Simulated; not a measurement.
## Calculated with an electronic-structure code: B2W, vacancy hop by nudged elastic band

The input file (plane waves):

```yaml
crystal:
  lattice:
    - [6.01236523, 0.0, 0.0]
    - [-3.00618262, 5.20686756, 0.0]
    - [0.0, 0.0, 6.07209072]
  atoms:
    - { symbol: W, position: [0.00504959, 0.0013253, 0.00040334] }
    - { symbol: W, position: [0.49550343, 0.00314729, 0.00532314] }
    - { symbol: B, position: [0.16727833, 0.32996492, 0.25028481] }
    - { symbol: B, position: [0.66014115, 0.32857185, 0.25312624] }
    - { symbol: B, position: [0.33630725, 0.16723361, 0.24686219] }
    - { symbol: B, position: [0.83650928, 0.16938648, 0.24714506] }
    - { symbol: W, position: [0.00381759, -0.00283844, 0.4994372] }
    - { symbol: W, position: [0.49946951, -0.00155056, 0.49867952] }
    - { symbol: B, position: [0.16869168, 0.33633462, 0.74835258] }
    - { symbol: B, position: [0.66959758, 0.33214334, 0.74444012] }
    - { symbol: B, position: [0.33000159, 0.16816284, 0.74603663] }
    - { symbol: B, position: [0.82988638, 0.16972901, 0.75137191] }
    - { symbol: W, position: [-0.0025626, 0.49814141, -0.00182867] }
    - { symbol: W, position: [0.50286754, 0.5036791, 0.00523031] }
    - { symbol: B, position: [0.16739949, 0.83495194, 0.25224194] }
    - { symbol: B, position: [0.66725065, 0.83462103, 0.24825809] }
    - { symbol: B, position: [0.33184239, 0.66256196, 0.25141937] }
    - { symbol: B, position: [0.82991663, 0.66171698, 0.24792535] }
    - { symbol: W, position: [0.50153635, 0.50073133, 0.50508382] }
    - { symbol: B, position: [0.17107155, 0.83349804, 0.74672032] }
    - { symbol: B, position: [0.67038162, 0.83514315, 0.75187822] }
    - { symbol: B, position: [0.34185597, 0.66919337, 0.75491614] }
    - { symbol: B, position: [0.83230704, 0.66197529, 0.75152802] }
kpoints:
  mp_grid: { grid: [3, 3, 2] }
magnetization:
  spin_polarized: false
scf:
  occupations: { method: fermi_dirac, width: 0.05 }
hamiltonian:
  pseudopotentials: { kind: paw }
  xc: pbe
basis:
  ecutwfc: 420
neb:
  images: 3
  relax_end_points: true
  climbing: true
  f_tol: 0.05
  max_iterations: 40
  order_check: false
  final_atoms:
    - { symbol: W, position: [0.00504959, 0.0013253, 0.00040334] }
    - { symbol: W, position: [0.49550343, 0.00314729, 0.00532314] }
    - { symbol: B, position: [0.16727833, 0.32996492, 0.25028481] }
    - { symbol: B, position: [0.66014115, 0.32857185, 0.25312624] }
    - { symbol: B, position: [0.33630725, 0.16723361, 0.24686219] }
    - { symbol: B, position: [0.83650928, 0.16938648, 0.24714506] }
    - { symbol: W, position: [0.00381759, -0.00283844, 0.4994372] }
    - { symbol: W, position: [0.00509049, -0.50592812, 0.49432901] }
    - { symbol: B, position: [0.16869168, 0.33633462, 0.74835258] }
    - { symbol: B, position: [0.66959758, 0.33214334, 0.74444012] }
    - { symbol: B, position: [0.33000159, 0.16816284, 0.74603663] }
    - { symbol: B, position: [0.82988638, 0.16972901, 0.75137191] }
    - { symbol: W, position: [-0.0025626, 0.49814141, -0.00182867] }
    - { symbol: W, position: [0.50286754, 0.5036791, 0.00523031] }
    - { symbol: B, position: [0.16739949, 0.83495194, 0.25224194] }
    - { symbol: B, position: [0.66725065, 0.83462103, 0.24825809] }
    - { symbol: B, position: [0.33184239, 0.66256196, 0.25141937] }
    - { symbol: B, position: [0.82991663, 0.66171698, 0.24792535] }
    - { symbol: W, position: [0.50153635, 0.50073133, 0.50508382] }
    - { symbol: B, position: [0.17107155, 0.83349804, 0.74672032] }
    - { symbol: B, position: [0.67038162, 0.83514315, 0.75187822] }
    - { symbol: B, position: [0.34185597, 0.66919337, 0.75491614] }
    - { symbol: B, position: [0.83230704, 0.66197529, 0.75152802] }
```

Run with:

```bash
dft run input.yaml --threads 4 --pin off --max-ram 8192MiB --backend cpu --events-out ev --progress --plain --runs-dir out
```

Origin of the cell: a database entry, scaled a little.

The cell is 1×2×2 cells of B2W with one W taken out; atom 8 (W) hops into the empty site, 3.00 Å away before the end points are relaxed. All atoms were shaken by about 0.02 Å first.

Output (shortened):

```
Warning: neb: disabling space-group detection — the band's intermediate images generally break the endpoint symmetry, so no spatial operation reduces the k-mesh or symmetrises the density, ex […]
Pseudopotentials: kind: paw
Pseudopotential: W, paw, valence charge 14, recommended cutoff 420 eV (normal), W.paw
Pseudopotential: B, paw, valence charge 3, recommended cutoff 420 eV (normal), B.paw
Functional definition: PBE
  exchange = pbe_x(kappa = kappa, mu = beta*pi^2/3)
  correlation = pbe_c(beta = beta)
parallel-image band execution: 3 concurrent image workers
NEB image 0
Crystal: 23 atoms, lattice volume = 190.090 Å³
Basis set: ecut = 420 eV, 3735 PW (Γ), exchange–correlation on 90×90×90 points (8 copies of the dense FFT grid, shifted against one another)
Bands: 96, of which v1, the nominal top of the filled ones, is band 73 counted from 1 (72 counted from 0)
[… 6 lines left out …]
Initial density: superposition of atomic densities (neutral atoms: chi_scale 0, normalization atom), corrected by the library's trained network
Functional: x = pbe(κ = 0.804, μ = 0.219515), c = pbe(β = 0.066725)
SCF iter   1: F=—  HF=-75189.665436 eV  Δρ=1.17e-2  dr2=8.36e-1  defer=51
SCF iter   2: F=—  HF=-75189.606176 eV  Δρ=6.55e-3  dr2=3.05e-1  defer=75
SCF iter   3: F=—  HF=-75189.576228 eV  Δρ=1.06e-3  dr2=3.91e-3  defer=88
SCF iter   4: F=—  HF=-75189.575658 eV  Δρ=2.22e-4  dr2=3.72e-4  defer=88
SCF iter   5: F=—  HF=-75189.575627 eV  Δρ=5.84e-5  dr2=1.39e-5  defer=88
SCF iter   6: F=—  HF=-75189.575698 eV  Δρ=1.51e-5  dr2=9.14e-7  defer=109
SCF iter   7: F=-75189.575698 eV  HF=-75189.575698 eV  Δρ=3.52e-6  dr2=7.16e-8
NEB iter   1: max|band force component| = 1.549e1 eV/Å  barrier→ = 16.4649 eV  barrier← = 16.4649 eV  Δτ_max = 0.1829 Å  (49 SCF iters)
NEB iter   2: max|band force component| = 6.370e0 eV/Å  barrier→ = 9.6845 eV  barrier← = 9.6846 eV  Δτ_max = 0.1754 Å  (25 SCF iters)
NEB iter   3: max|band force component| = 2.308e0 eV/Å  barrier→ = 7.4120 eV  barrier← = 7.4120 eV  Δτ_max = 0.0699 Å  (22 SCF iters)
NEB iter   4: max|band force component| = 1.008e0 eV/Å  barrier→ = 6.9500 eV  barrier← = 6.9500 eV  Δτ_max = 0.0377 Å  (20 SCF iters)
NEB iter   5: max|band force component| = 3.489e-1 eV/Å  barrier→ = 6.8759 eV  barrier← = 6.8760 eV  CI = image 2  Δτ_max = 0.0155 Å  (18 SCF iters)
NEB iter   6: max|band force component| = 1.423e-1 eV/Å  barrier→ = 6.8627 eV  barrier← = 6.8627 eV  CI = image 2  Δτ_max = 0.0198 Å  (18 SCF iters)
NEB iter   7: max|band force component| = 6.386e-2 eV/Å  barrier→ = 6.8567 eV  barrier← = 6.8567 eV  CI = image 2  Δτ_max = 0.0042 Å  (18 SCF iters)
NEB iter   8: max|band force component| = 4.604e-2 eV/Å  barrier→ = 6.8559 eV  barrier← = 6.8559 eV  CI = image 2  Δτ_max = 0.0000 Å  (18 SCF iters)
--- NEB band (5 images, 8 band iterations, 188 SCF iterations, 175 more in tests of the images' electronic states and relaxations of end points) ---
  forward barrier  = 6.855899 eV
  backward barrier = 6.855913 eV
  lagrangian_above_aufbau_ev (what the smearing adds, to first order; not taken off the barriers): saddle image -0.034674 eV, end points -0.047321 and -0.047077 eV
  climbing image's point = of an order that was not read
  energies are F+E_penalty+E_count in eV, relative to image 0
  image     s (Å)  Δ vs image 0  max|band force component| (eV/Å)
      0    0.0000      0.000000                                 —
      1    0.9262      2.861529                          2.973e-2
  *   2    1.8526      6.855899                          4.604e-2
      3    2.7804      2.855159                          3.055e-2
      4    3.7080     -0.000014                                 —
```

The converged band:

```
image  path over all atoms (Å)  ΔF (eV)   W x      y  z (Å)
    0                     0.00    0.000  2.99   0.01   2.95
    1                     0.93    2.862  2.70  -0.53   3.04
    2                     1.85    6.856  2.25  -1.30   3.03
    3                     2.78    2.855  1.81  -2.07   3.04
    4                     3.71    0.000  1.49  -2.59   2.95
```

Highest image (2), forces in eV/Å:

```xyz
23
Lattice="6.012 0.000 0.000 -3.006 5.207 0.000 0.000 0.000 6.072" Properties=species:S:1:pos:R:3:forces:R:3 pbc="T T T" image=2
W    -0.116    0.069    0.002   -0.007    0.005    0.000
W     3.105    0.156    0.001    0.001    0.015   -0.015
B    -0.048    1.776    1.594    0.004   -0.002   -0.005
B     3.047    1.714    1.712    0.046   -0.027    0.004
B     1.563    0.823    1.595    0.000   -0.002   -0.001
B     4.478    0.888    1.712   -0.042    0.024    0.000
W    -0.039    0.025    3.036   -0.020    0.011    0.019
W     2.253   -1.298    3.034   -0.005    0.007   -0.017
B    -0.045    1.773    4.483   -0.009    0.013   -0.011
B     3.047    1.714    4.360    0.034   -0.020    0.003
B     1.560    0.826    4.482    0.014   -0.013   -0.015
B     4.478    0.888    4.360   -0.030    0.017    0.006
W    -1.587    2.442    0.001   -0.012   -0.009   -0.015
W     1.631    2.532    0.002    0.008   -0.003    0.000
B    -1.546    4.366    1.196    0.010   -0.006    0.033
B     1.446    4.363    1.594    0.003   -0.003   -0.005
B     0.056    3.441    1.202   -0.002    0.001    0.027
B     3.077    3.445    1.595    0.002    0.000   -0.001
W     1.547    2.580    3.035   -0.005    0.002    0.021
B    -1.546    4.366    4.873    0.007   -0.004   -0.005
B     1.450    4.362    4.483   -0.016    0.001   -0.011
B     0.056    3.441    4.866    0.001   -0.001    0.001
B     3.073    3.446    4.482    0.018   -0.006   -0.015
```

Barrier of this path: 6.86 eV forwards, 6.86 eV backwards, after 8 band iterations.

Caveats: no moments, though an odd count or open d shells may carry them; no spin-orbit coupling, though heavy elements are present; the k mesh is coarse if the cell is a metal; a small cell with a neutral vacancy and no spin, whose shape can make like sites unlike; the cell is held at a rescaled volume, and strain moves barriers; the hop was drawn among near neighbours and need not be the easiest path; few images and a loose tolerance, and neither the top nor the ends were tested for their order.

It ran for 4.1 min on 4 threads of Arm Neoverse V2, with other jobs on the host, peak memory 1.2 GiB, from the program's own first density.
